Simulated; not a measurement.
A run. Input:

Input:
```yaml
crystal:
  lattice:
    - [2.8488262912, 0.0, 0.0]
    - [-1.4244131456, 2.4671559391, 0.0]
    - [0.0, 0.0, 4.5112313732]
  atoms:
    - { symbol: Mn, position: [0.0, 0.0, 0.5] }
    - { symbol: O, position: [0.6666666667, 0.3333333333, 0.2900694953] }
    - { symbol: O, position: [0.3333333333, 0.6666666667, 0.7099305047] }
kpoints:
  mp_grid: { grid: [11, 11, 6] }
  band_path:
    path:
      - [[0.0, 0.0, 0.0], [0.5, 0.0, 0.0], [0.3333333333, 0.3333333333, 0.0], [0.0, 0.0, 0.0], [0.0, 0.0, 0.5], [0.5, 0.0, 0.5], [0.3333333333, 0.3333333333, 0.5], [0.0, 0.0, 0.5]]  # Γ-M-K-Γ-A-L-H-A
      - [[0.5, 0.0, 0.5], [0.5, 0.0, 0.0]]  # L-M
      - [[0.3333333333, 0.3333333333, 0.5], [0.3333333333, 0.3333333333, 0.0]]  # H-K
      - [VBM, CBM]
    npoints: 12
hamiltonian:
  xc: r2scan
  dispersion: d4
  pseudopotentials: { kind: paw }
magnetization: { spin_polarized: true }
scf:
  n_extra_bands: 9
  convergence: { dr2_threshold: 0.0000000001 }
  occupations: { method: gaussian, width: 0.02 }
checkpoint: { write: static.run }
output:
  forces: true
  stress: true
  eigenvalues: true
  cutoff_correction: 700 eV
  dos:
    e_range: [-15.0, 12.0]
    de: 0.05
    nscf_kmesh: { grid: [17, 17, 9] }
    projected: { site_lists: { cell: [Mn, O] } }
```

Output (shortened):

```
Pseudopotential: Mn, paw, valence charge 15
Pseudopotential: O, paw, valence charge 6
Functional definition: r2SCAN
Crystal: 3 atoms, lattice volume = 31.707 Å³
Basis set: ecut = 500 eV, 809 PW (Γ), exchange–correlation on 96×96×144 points (64 copies of the dense FFT grid, shifted against one another)
Bands: 23, of which v1, the nominal top of the filled ones, is band 14 counted from 1 (13 counted from 0)
Symmetry: 12 space group operations
Space group: P-3m1 (ITA 164), of the structure as read, at distance tolerance 3.2e-5 Å
k-points: 84 of 726
SCF iter   1: F=—  HF=-5038.650267 eV  |F-HF|=—  |Δ(HF+E_count)|=         —  Δρ=1.06e-1 (↑1.06e-1 ↓4.45e-2)  dr2=6.36e0  dr2_τ=3.18e-2  dr2_m=5.96e-1  M=3.000 μB ∫|m|=3.124 μB  β_m=1.00  ethr=3.10e-3  ⟨swp⟩=5.3  Hψ=17206  notcnv=0
Mixer restart at iter 1: flushing history
preconditioner: auto → none
SCF iter   2: F=—  HF=-5038.753524 eV  |F-HF|=—  |Δ(HF+E_count)|=   1.03e-1  Δρ=3.36e-2 (↑3.36e-2 ↓1.70e-2)  dr2=3.15e-1  dr2_τ=2.16e-2  dr2_m=4.57e-2  M=3.000 μB ∫|m|=3.082 μB  β_m=1.00  ethr=3.10e-3  ⟨swp⟩=3.2  Hψ=9211  notcnv=0  defer=723  κ⁻¹=1.0e0(r=1)
SCF iter   3: F=—  HF=-5040.023640 eV  |F-HF|=—  |Δ(HF+E_count)|=    1.27e0  Δρ=1.62e-2 (↑1.62e-2 ↓1.45e-2)  dr2=1.33e-1  dr2_τ=3.04e-3  dr2_m=1.09e-3  M=3.000 μB ∫|m|=3.083 μB  β_m=1.00  ethr=1.17e-3  ⟨swp⟩=2.7  Hψ=7011  notcnv=0  defer=723  κ⁻¹=6.7e-3(r=2)
SCF iter   4: F=—  HF=-5041.199645 eV  |F-HF|=—  |Δ(HF+E_count)|=         —  Δρ=1.03e-2 (↑9.04e-3 ↓1.03e-2)  dr2=6.18e-2  dr2_τ=1.11e-3  dr2_m=7.35e-4  M=3.000 μB ∫|m|=3.096 μB  β_m=1.00  ethr=4.93e-4  ⟨swp⟩=3.2  Hψ=6868  notcnv=0  defer=723
Mixer restart at iter 4: flushing history
SCF iter   5: F=—  HF=-5041.553072 eV  |F-HF|=—  |Δ(HF+E_count)|=   3.53e-1  Δρ=7.34e-3 (↑7.25e-3 ↓7.34e-3)  dr2=3.79e-2  dr2_τ=5.96e-4  dr2_m=6.46e-5  M=3.000 μB ∫|m|=3.097 μB  β_m=1.00  ethr=2.29e-4  ⟨swp⟩=2.3  Hψ=5784  notcnv=0  defer=725  κ⁻¹=1.0e0(r=1)
SCF iter   6: F=—  HF=-5041.987378 eV  |F-HF|=—  |Δ(HF+E_count)|=   4.34e-1  Δρ=1.91e-3 (↑1.91e-3 ↓1.88e-3)  dr2=1.76e-3  dr2_τ=6.36e-5  dr2_m=2.88e-4  M=3.000 μB ∫|m|=3.088 μB  β_m=1.00  ethr=1.41e-4  ⟨swp⟩=3.0  Hψ=7819  notcnv=0  defer=722  κ⁻¹=8.6e-3(r=2)
SCF iter   7: F=—  HF=-5041.988208 eV  |F-HF|=—  |Δ(HF+E_count)|=   8.29e-4  Δρ=9.07e-4 (↑8.30e-4 ↓9.07e-4)  dr2=5.08e-4  dr2_τ=1.09e-5  dr2_m=4.19e-6  M=3.000 μB ∫|m|=3.082 μB  β_m=1.00  ethr=6.54e-6  ⟨swp⟩=2.9  Hψ=8037  notcnv=0  defer=732  κ⁻¹=2.3e-3(r=3)
SCF iter   8: F=—  HF=-5041.987939 eV  |F-HF|=—  |Δ(HF+E_count)|=   2.69e-4  Δρ=4.72e-4 (↑4.72e-4 ↓3.35e-4)  dr2=6.82e-5  dr2_τ=2.75e-6  dr2_m=1.00e-5  M=3.000 μB ∫|m|=3.082 μB  β_m=1.00  ethr=1.88e-6  ⟨swp⟩=2.0  Hψ=6185  notcnv=0  defer=733  κ⁻¹=1.7e-3(r=4)
SCF iter  17: F=-5041.988811 eV  HF=-5041.988811 eV  |F-HF|=9.09e-13  |Δ(HF+E_count)|=  3.46e-11  Δρ=7.05e-8 (↑4.66e-8 ↓7.05e-8)  dr2=7.11e-13  dr2_τ=7.72e-14  dr2_m=4.96e-13  M=3.000 μB ∫|m|=3.084 μB  ethr=1.00e-12  ⟨swp⟩=9.0  Hψ=19921  notcnv=0
SCF 1 converged in 17 iterations: F = -5041.988811 eV  dr2 = 7.11e-13
Stability not checked (another_mixer)
NSCF: frozen V_eff on 34 k-points
NSCF: frozen V_eff on 34 k-points
NSCF: frozen V_eff on 34 k-points
NSCF: frozen V_eff on 34 k-points
NSCF: frozen V_eff on 28 k-points
NSCF: frozen V_eff on 15 k-points
NSCF: frozen V_eff on 24 k-points
NSCF: frozen V_eff on 11 k-points
NSCF: frozen V_eff on 8 k-points
NSCF: frozen V_eff on 14 k-points
NSCF: frozen V_eff on 4 k-points
NSCF: frozen V_eff on 14 k-points
NSCF: frozen V_eff on 14 k-points
NSCF: frozen V_eff on 8 k-points
NSCF: frozen V_eff on 124 k-points
NSCF: frozen V_eff on 261 k-points
SCF converged after 17 iterations
Magnetization: 3.0000 μB (15.0000 up, 12.0000 down)
Absolute magnetization: 3.0874 μB (∫|ρ↑−ρ↓|, with the PAW one-centre terms)
Spin contamination: 0.0403 ħ² per cell (⟨S²⟩ above its minimum at these occupations)
Per-site moments (μB) at R_I (Å): [(2.5775469246115397, 0.782899005773615), (0.023768555828703092, 0.782899005773615), (0.023768555828702815, 0.782899005773615)]
Free energy (F): -5041.988811 eV
Harris-Foulkes:  -5041.988811 eV  (|F-HF|=9.09e-13)
Internal energy: -5041.988811 eV  (E = F + TS)
E sigma→0 (E₀):  -5041.988811 eV
Estimated correction to a cutoff of 700 eV: -0.011131 eV
Fermi energy:    8.578688 eV
--- Per-component energies (eV) ---
  E_band       = -385.140982
  E_kinetic    = 651.152192
  E_local      = -3461.019045  (includes V_loc(G=0)·N_el)
  E_nonlocal   = 333.306245
  E_hartree    = 1408.010934
  E_xc         = -256.334795
  E_vxc        = -372.535421  (∫ρ·V_xc dr)
  E_paw        = -1624.237840  (= ΣΔE_a)
  E_vpaw       = -376.672990  (= ΣTr[D̂ρ^β])
  E_aug_tail   = 0.001983  (compensation charges beyond the density's cutoff)
  E_vtau       = 24.604164  (kinetic-family band-sum trace: ∫τ·v_τ [+ j·A + Jᵃ·Aᵃ] dr)
  E_ewald      = -2092.300442
  E_disp       = -0.221117  (pairwise vdW)
  E_core_change = -0.346925  (= ΣΔE_core)
  E_smearing   =  0.000000  (= −TS)
  E_closure    =  0.000000  (closes the sum)
  Σ components = -5041.988811   (vs F -5041.988811, Δ=0.00e0)
  [band-id]    e_kinetic+e_local+e_nonlocal+2·e_hartree+e_vxc+e_vpaw+e_augmentation_tail+e_vtau = -385.141005   (vs E_band -385.140982, Δ=-2.32e-5)
--- Forces (eV/Å), atoms counted from 1 ---
  atom   1  Mn     0.00000000     0.00000000     0.00000000
  atom   2  O      0.00000000     0.00000000    -0.00054122
  atom   3  O      0.00000000     0.00000000     0.00054122
  max |Σ_I F_I| component: 9.25e-18 eV/Å
--- Stress (GPa, compression-positive) ---
        0.015705       0.000000       0.000000
        0.000000       0.015705       0.000000
        0.000000       0.000000       0.000973
  P = ⅓ Tr σ = 0.0108 GPa (0.108 kbar)
--- Band table (eV; the first three rows and the last of 168) ---
  k-point 0 ↑: bands = ["-77.1394", "-44.5708", "-44.5173", "-44.5173", "-12.7198", "-10.3710", "1.2012", "1.7891", "1.7891", "4.9395", "4.9395", "6.5534", "6.5534", "6.8602", "7.1197", "11.1152", "11.1152", "15.8282", "19.1314", "24.1674", "28.4439", "28.4439", "31.5161"]
  k-point 1 ↑: bands = ["-77.1394", "-44.5708", "-44.5173", "-44.5173", "-12.6855", "-10.4280", "1.3567", "1.7931", "1.7931", "4.9378", "4.9378", "6.3781", "6.5393", "6.5393", "7.3604", "11.1320", "11.1320", "16.1928", "19.1040", "23.7794", "28.4739", "28.4739", "31.3115"]
  k-point 2 ↑: bands = ["-77.1394", "-44.5709", "-44.5173", "-44.5173", "-12.6119", "-10.5466", "1.7106", "1.8011", "1.8011", "4.9343", "4.9343", "5.7167", "6.5111", "6.5111", "7.5095", "11.1652", "11.1652", "17.1016", "18.8790", "23.0387", "28.5525", "28.5525", "30.6517"]
  k-point 83 ↓: bands = ["-72.9729", "-40.6109", "-40.5696", "-40.2379", "-10.8476", "-10.8085", "2.3587", "2.5217", "3.4561", "4.7064", "5.2079", "5.4776", "9.9621", "10.6450", "10.7461", "12.1137", "12.1472", "21.4677", "24.0483", "24.2622", "25.2136", "25.3302", "26.0917"]
```

Cost: around 70 core-seconds (rough) on shared cores.

The first step of the workflow began from a Materials Project structure, measured or hypothetical; the Crystallography Open Database copy checked does not list it. It is not the phase usual at ambient conditions (space group No. 136). Symmetry was held in the r²SCAN+D4 relaxation; its stability against distortions is not shown here. The run started spin-polarised, from site moments not shown in the input. The final state is ferromagnetic, chosen from 4 collinear starts compared on coarse meshes (ties went to the first, and starts can fall back to one state), not a proven ground state. Other orbital occupations within this spin state were not tried. No Hubbard U is applied.

Potentials: the later of the program's two PAW sets.

The program is a plane-wave DFT code.
